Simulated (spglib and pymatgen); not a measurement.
GaSe: one structure

GaSe: trigonal, a = 3.7742 Å, b = 3.7742 Å, c = 26.1141 Å, α = 90.00°, β = 90.00°, γ = 120.00°.

Q: Compute d for (-2 1 2) and (3 0 -1) and their interplanar angle.

A: d(-2 1 2) = 1.868 Å, d(3 0 -1) = 1.089 Å, angle between normals 149.6°; both lie in the zone [-1 4 -3].

Q: Compute d for (0 1 -1) and (0 2 -1) and their interplanar angle.

A: d(0 1 -1) = 3.243 Å, d(0 2 -1) = 1.631 Å, angle between normals 3.6°; both lie in the zone [100].

Q: Compute d for (231) and (-2 3 0) and their interplanar angle.

A: d(231) = 0.750 Å, d(-2 3 0) = 1.235 Å, angle between normals 64.3°; both lie in the zone [-3 -2 12].

The structure is the DFT-relaxed one (GGA, GGA+U or r2SCAN) of Materials Project entry mp-11342. Analysis: spglib and pymatgen, 0.01 Å.
